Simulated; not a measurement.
Computed with an electronic-structure code, DFT PBE, scalar-relativistic, plane waves, PAW, and for the lanthanide a 4f-in-core norm-conserving potential. Cutoff 690 eV, Γ-centred meshes of about 0.25 Å⁻¹ or finer for metals and 0.3 Å⁻¹ for insulators (2π included), Gaussian smearing. No spin polarisation.

A search for SmNb relaxed 24 candidates briefly (structure types from databases with the species swapped and random cells on Wyckoff sites, of up to 8 atoms) and refined the best few, then tested the leader with random kicks and phonons.

Energies over the elements count from the elements' standard structures at the same level, with no fitted energy shifts.

**Question.** Which structure came out lowest?

**Answer.** Space group P4/nmm (No. 129), tetragonal, a = 3.517 Å, c = 8.250 Å. Sm has 5 Nb at 3.21–3.33 Å, 4 Sm at 3.52 Å and 4 Sm at 3.81 Å; Nb is surrounded by 4 Nb at 2.81 Å, 5 Sm at 3.21–3.33 Å and 4 Nb at 3.52 Å. It came from a cell built on the sites of a database cell of TlF (P4/nmm). The next of the refined candidates lies 198 meV/atom higher. Its energy over the elements is +0.19 eV/atom, and it has no gap on the mesh. Its phonons show no mode under −5 cm⁻¹ on the q points computed, but dip to 18i cm⁻¹ between them, so its stability is open. With its atoms moved at random it came back.

```
Sm Nb
1.0
     3.51695    0.00000    0.00000
     0.00000    3.51695    0.00000
     0.00000    0.00000    8.24979
Sm Nb
2 2
Direct
  0.50000 0.00000 0.82533
  0.00000 0.50000 0.17467
  0.50000 0.00000 0.42123
  0.00000 0.50000 0.57877
```

It is the lowest found for this formula, but the separate elements lie lower; larger cells weren't tried. The runs of the search kept here took about 97 CPU minutes on Arm Neoverse V2, a shared host. Some candidate types were left out of the draw beforehand, so a known form may be missing.

The lanthanide is trivalent by construction, without f bands, f moments or other valences. The reference runs of the other elements, and any phases without the lanthanide, used 420 eV, which shifts energies against them by under 10 meV/atom. The lanthanide's reference is the lowest of its hcp, dhcp and fcc cells.
